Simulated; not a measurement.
The relaxed structure here is a generated cell of FeSi: the first start was made by placing the elements on the sites of a structure type, and the end was not matched to a known phase here, so it may be hypothetical.

The end point of a relaxation of FeSi. The numbers are results of PBEsol (plane waves to 420 eV, PAW, scalar-relativistic), not measurements.

```cif
data_FeSi
_chemical_formula_sum 'Fe1 Si1'
_space_group_name_H-M_alt 'P 1'
_space_group_IT_number 1
_cell_length_a 2.68702
_cell_length_b 2.68702
_cell_length_c 3.48610
_cell_angle_alpha 90.000
_cell_angle_beta 90.000
_cell_angle_gamma 120.000
loop_
_space_group_symop_operation_xyz
  'x, y, z'
loop_
_atom_site_label
_atom_site_type_symbol
_atom_site_fract_x
_atom_site_fract_y
_atom_site_fract_z
_atom_site_occupancy
Fe1 Fe 0.00000 0.00000 0.00000 1
Si1 Si 0.33333 0.66667 0.50000 1
```

Problem. Determine the symmetry and give the standard cell with its independent sites.

Solution. Space group P-6m2 (No. 187); a = b = 2.6870 Å, c = 3.4861 Å, α = β = 90.00°, γ = 120.00°

| atom | site | symmetry | x | y | z |
|---|---|---|---|---|---|
| Fe | 1a | -6m2 | 0.0000 | 0.0000 | 0.0000 |
| Si | 1d | -6m2 | 0.3333 | 0.6667 | 0.5000 |

Problem. Give the shortest distances between elements (the closest pairs, up to four, under 3.6 Å).

Solution. Fe–Si 2.33 Å; Fe–Fe 2.69 Å; Si–Si 2.69 Å.

The volume per atom is 10.90 Å³ and the band gap is no gap (metallic). The density of states at the Fermi level comes out as about 0.87 states/eV/atom (0.05 eV Fermi–Dirac broadening, 20×20×13 k-mesh). The magnetic moment comes out as zero (the starting moments vanished).

No spin polarisation in the result: the starting moments vanished. A magnetic state may lie lower.

The run could not lose the symmetry of its start, so the end can be a saddle point.

All atoms sit on sites fixed by symmetry, so only the cell could relax.
